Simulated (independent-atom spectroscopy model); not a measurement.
Model calculation of the specular X-ray reflectivity by Parratt recursion with Névot-Croce roughness and Henke factors; no beam divergence or background; θ is the grazing angle of incidence, not 2θ. Photon energy 8047.8 eV (λ = 1.5406 Å).

Question: A film of SiC lies on GaN (density 6.15 g/cm³, roughness 0.26 nm). What thickness, density and surface roughness give this curve?

| θ (°) | log₁₀ R |
| --- | --- |
| 0.1 | -0.01 |
| 0.15 | -0.01 |
| 0.2 | -0.02 |
| 0.25 | -0.04 |
| 0.3 | -0.12 |
| 0.35 | -0.70 |
| 0.4 | -1.08 |
| 0.45 | -1.46 |
| 0.5 | -2.09 |
| 0.55 | -3.59 |
| 0.6 | -2.91 |
| 0.65 | -2.46 |
| 0.7 | -2.41 |
| 0.75 | -2.58 |
| 0.8 | -3.00 |
| 0.85 | -3.94 |
| 0.9 | -4.23 |
| 0.95 | -3.39 |
| 1 | -3.18 |
| 1.05 | -3.21 |
| 1.1 | -3.45 |
| 1.15 | -3.99 |
| 1.2 | -6.12 |
| 1.25 | -4.32 |
| 1.3 | -3.84 |
| 1.35 | -3.73 |
| 1.4 | -3.82 |
| 1.45 | -4.13 |
| 1.5 | -4.87 |
| 1.55 | -5.78 |
| 1.6 | -4.56 |
| 1.65 | -4.25 |
| 1.7 | -4.20 |
| 1.75 | -4.35 |
| 1.8 | -4.75 |
| 1.85 | -5.84 |
| 1.9 | -5.55 |
| 1.95 | -4.83 |
| 2 | -4.61 |
| 2.05 | -4.62 |

Answer: The curve was made with thickness 13.1 nm, density 2.79 g/cm³ and roughness 0.3 nm. In a fit the fringe spacing fixes the thickness, the fringe contrast the density (the film is lighter than the substrate, whose critical angle can dominate), and the decay at high angle the roughness. Three successive clear minima on this grid, from 1.2° to 1.85°, give λ/(2Δsin θ) ≈ 14 nm without a refraction correction.
